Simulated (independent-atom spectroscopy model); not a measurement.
## X-ray reflectivity of ZrO₂ / NiO / GaAs

Model calculation of the specular X-ray reflectivity by Parratt recursion with Névot-Croce roughness and Henke factors; no beam divergence or background; θ is the grazing angle of incidence, not 2θ. Photon energy 8047.8 eV; layers from the top.

```csv
layer,density (g/cm³),thickness (nm),roughness of its top (nm)
ZrO₂,5.44,3.85,0.9
NiO,5.93,1.85,0.15
GaAs,5.32,substrate,0.62
```

(θ (°), log₁₀ R): (0.100, -0.01), (0.150, -0.02), (0.200, -0.03), (0.250, -0.04), (0.300, -0.10), (0.350, -0.78), (0.400, -1.18), (0.450, -1.50), (0.500, -1.79), (0.550, -2.07), (0.600, -2.35), (0.650, -2.63), (0.700, -2.91), (0.750, -3.15), (0.800, -3.35), (0.850, -3.48), (0.900, -3.56), (0.950, -3.62), (1.000, -3.68), (1.050, -3.76), (1.100, -3.85), (1.150, -3.97), (1.200, -4.11), (1.250, -4.28), (1.300, -4.48), (1.350, -4.70), (1.400, -4.98), (1.450, -5.30), (1.500, -5.72), (1.550, -6.30), (1.600, -7.37), (1.650, -7.27), (1.700, -6.64), (1.750, -6.38), (1.800, -6.28), (1.850, -6.25), (1.900, -6.27), (1.950, -6.32), (2.000, -6.41), (2.050, -6.50), (2.100, -6.62), (2.150, -6.74), (2.200, -6.86), (2.250, -6.98), (2.300, -7.09), (2.350, -7.19), (2.400, -7.28), (2.450, -7.35), (2.500, -7.41), (2.550, -7.46)

The reflectivity stays below one half from 0.35° on. Away from its ends the grid shows 1 minimum deeper than 0.02 in log₁₀ R, and log₁₀ R is -7.5 at 2.55°.
